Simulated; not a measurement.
Here is the system:

hypothetical Ga2O3 (space group P-3m1)

```yaml
crystal:
  lattice:
    - [5.98629, 0.00000, 0.00000]
    - [-1.49657, 2.59214, 0.00000]
    - [0.00000, 0.00000, 6.97424]
  atoms:
    - { symbol: Ga, position: [0.16667, 0.66667, 0.20002] }
    - { symbol: Ga, position: [0.66667, 0.66667, 0.20002] }
    - { symbol: Ga, position: [0.33333, 0.33333, 0.79998] }
    - { symbol: Ga, position: [0.83333, 0.33333, 0.79998] }
    - { symbol: O, position: [0.00000, 0.00000, 0.00000] }
    - { symbol: O, position: [0.50000, 0.00000, 0.00000] }
    - { symbol: O, position: [0.16667, 0.66667, 0.69515] }
    - { symbol: O, position: [0.66667, 0.66667, 0.69515] }
    - { symbol: O, position: [0.33333, 0.33333, 0.30485] }
    - { symbol: O, position: [0.83333, 0.33333, 0.30485] }
```

A phonon eigenvector at M = (0.5, 0.0, 0.0) is frozen into this cell: atom i moves by Q times the vector below, so Q is the largest atomic displacement, in Å. The cell is held. (q is in reciprocal vectors of the primitive cell; the cell shown is doubled to hold the pattern.)

```tsv
atom	x	y	z
Ga1	-0.164	0.284	0.000
Ga2	0.164	-0.284	0.000
Ga3	0.164	-0.284	0.000
Ga4	-0.164	0.284	0.000
O5	0.500	-0.866	0.000
O6	-0.500	0.866	0.000
O7	0.180	-0.311	0.000
O8	-0.180	0.311	0.000
O9	-0.180	0.311	0.000
O10	0.180	-0.311	0.000
```

The numbers are results of PBEsol (plane waves to 420 eV, PAW, scalar-relativistic), not measurements. k mesh 13×13×5 (Γ-centred), Fermi-Dirac smearing 0.05 eV. E stands for the smeared free energy. Ga2O3 was placed on the given prototype; in this space group it isn't among the measured cells at hand, so it is a hypothetical phase, unless it forms under other conditions; the measured ambient cells at hand have space group No. 12 or 33 or 167. Ga2O3 was relaxed with its symmetry unable to fall. ΔE is measured from the undisplaced structure.

The scan covers Q from -0.440 to 0.440 Å in 13 points.

Problem. Which space group does the distorted structure have?

Solution. P2/c (No. 13), lowered from P-3m1.

Problem. Is this a single well or a double well?

Solution. A double well: the undisplaced structure is a maximum between two minima.

Problem. By a smooth curve, how deep is the well, measured from the undisplaced structure?

Solution. 38.9 meV/cell, cell held fixed.

Problem. By a smooth curve through the points, how far does the most displaced atom move to reach the deepest minimum?

Solution. 0.22 Å from zero.

Problem. What is the energy change at Q = 0.440 Å?

Solution. 218.0 meV/cell.

(A displaced cell: forces are minus the slopes of the energy, force constants its curvatures, and phonons follow from these.)
